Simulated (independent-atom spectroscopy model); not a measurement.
## X-ray reflectivity of Al / InP

Calculated: specular X-ray reflectivity by Parratt recursion with Névot-Croce roughness and Henke factors; no beam divergence or background; θ is the grazing angle of incidence, not 2θ. Photon energy 8047.8 eV; layers from the top.

```
layer  density (g/cm³)  thickness (nm)  roughness of its top (nm)
   Al             2.44            1.73                       0.41
  InP             4.81       substrate                       0.58
```

(θ (°), log₁₀ R): (0.100, -0.02), (0.150, -0.03), (0.200, -0.05), (0.250, -0.09), (0.300, -0.35), (0.350, -1.03), (0.400, -1.45), (0.450, -1.77), (0.500, -2.05), (0.550, -2.30), (0.600, -2.52), (0.650, -2.74), (0.700, -2.94), (0.750, -3.14), (0.800, -3.34), (0.850, -3.53), (0.900, -3.73), (0.950, -3.93), (1.000, -4.13), (1.050, -4.34), (1.100, -4.55), (1.150, -4.76), (1.200, -4.97), (1.250, -5.15), (1.300, -5.29), (1.350, -5.38), (1.400, -5.41), (1.450, -5.41), (1.500, -5.40), (1.550, -5.38), (1.600, -5.37), (1.650, -5.36), (1.700, -5.36), (1.750, -5.37), (1.800, -5.39), (1.850, -5.41), (1.900, -5.44), (1.950, -5.47), (2.000, -5.51), (2.050, -5.55), (2.100, -5.60), (2.150, -5.65), (2.200, -5.71), (2.250, -5.76), (2.300, -5.83), (2.350, -5.89), (2.400, -5.96), (2.450, -6.03), (2.500, -6.10), (2.550, -6.18), (2.600, -6.25), (2.650, -6.33), (2.700, -6.42), (2.750, -6.50), (2.800, -6.59), (2.850, -6.67), (2.900, -6.76), (2.950, -6.85), (3.000, -6.94), (3.050, -7.03)

The reflectivity stays below one half from 0.3° on. Away from its ends the grid shows 1 minimum deeper than 0.02 in log₁₀ R, and log₁₀ R is -7.0 at 3.05°.
